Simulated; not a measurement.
## Data sheet: GaNi3N (DFT)

GaNi$_{3}$N:
Space group Pm-3m (No. 221); a = b = c = 3.784 Å, α = β = γ = 90.00°

```
atom  site  symmetry       x       y       z
----  ----  --------  ------  ------  ------
Ga      1a      m-3m  0.0000  0.0000  0.0000
N       1b      m-3m  0.5000  0.5000  0.5000
Ni      3c    4/mm.m  0.0000  0.5000  0.5000
```

Space group Pm-3m (No. 221), anti-perovskite; conventional cell a = 3.7841 Å, b = 3.7841 Å, c = 3.7841 Å, α = 90.00°, β = 90.00°, γ = 90.00°.

Method: PBE (plane waves, PAW). Geometry: relaxed at this level of theory. Other levels are named where they apply.

### Cell and energy

- Volume per atom = 10.84 Å³
- Density = 7.96 g/cm³
- Formation energy from the elements (no fitted shifts) = -0.11 eV/atom

### Electronic structure

* **Electronic character**: metallic (no gap)
* **Density of states at the Fermi level**: 0.39 states/eV per atom (mean over ±0.08 eV)
* **Gap with spin–orbit coupling**: none (metallic)

### Magnetism

Magnetic order: non-magnetic (starting moments vanished)

### Mechanics

* **Bulk modulus (Birch–Murnaghan fit)**: 1940 kbar
* **Pressure derivative B′**: 4.7

The cell is a constructed one: a structure type filled with these elements; neither database checked (COD, Materials Project) lists it. Its standing as an ambient phase is unchecked. The PBE relaxation kept the symmetry of its start; whether a distortion lowers the energy is not shown. The workflow began spin-polarised and lost its moments. The references are the lowest solids computed at this level, not always the standard phases (solids in place of the gases). Scalar-relativistic: spin–orbit coupling is off unless named, which matters more the heavier the elements.

Potentials: the earlier of the program's two PAW sets.
